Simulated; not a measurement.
**Ca4La3GdS8: what a change of hamiltonian.hubbard does**

Computed with a plane-wave PAW code (scalar-relativistic, PAW set soft_2): PBE, collinear spin, 420 eV cutoff, k-mesh 4×4×4. These are the settings of the reference run.

Cell:

```
cell
1.0
     0.0008   -8.1500    0.0007
     8.1497   -0.0008   -0.0003
    -4.0755    4.0749    5.7825
Ca La Gd S
4 3 1 8
Direct
  0.9990 0.4993 0.9995
  0.4994 0.4993 0.9996
  0.9994 0.9995 0.9994
  0.4989 0.9995 0.9994
  0.4994 0.4996 0.5000
  0.4992 0.9992 0.4991
  0.9998 0.9996 0.5001
  0.9990 0.4993 0.4992
  0.7541 0.7445 0.4994
  0.2446 0.7445 0.4996
  0.7544 0.2543 0.4998
  0.2443 0.2543 0.4995
  0.2493 0.2495 0.9999
  0.7533 0.2533 0.0078
  0.2449 0.7449 0.9909
  0.7493 0.7495 0.9999
```

The reference run of this cell is solved again as a single point with these keys changed:

| key | reference run | changed run |
| --- | --- | --- |
| hamiltonian.hubbard | not typed | {sites: [{species: La, l: f, u_eff: 4.0}], double_counting: amf} |

Task: How does the changed run end?

Result: 

```
               quantity  reference run  changed run
         pressure (GPa)            0.1          0.1
   largest force (eV/Å)           0.03         0.03
   gap on the mesh (eV)           0.00         0.00
moment of the cell (μB)           6.57         6.56
```

The Hamiltonian isn't the same, so energies aren't compared. It took 21 iterations.

Caveats: the reference run: Gd without a U keeps its half-filled shell, but its 4f levels lie too near the Fermi level; the reference run: open f or d shells may hold a state above the lowest; a single point, atoms not relaxed again; a change of U can also leave the f or d shell in another state.

Cost: of two timed runs behind this (inputs of 16 atoms), the shorter needed 90 s of wall time and the longer 5.7 min, on 8 threads of Arm Neoverse V1. Among them: PBE cell relaxation, 5.7 min. Launch command: `dft run input.yaml --threads 8 --pin off --max-ram 14336MiB --backend cpu --events-out ev --progress --plain --runs-dir out`. The hosts were shared, so the times are rough. The program was a development build.
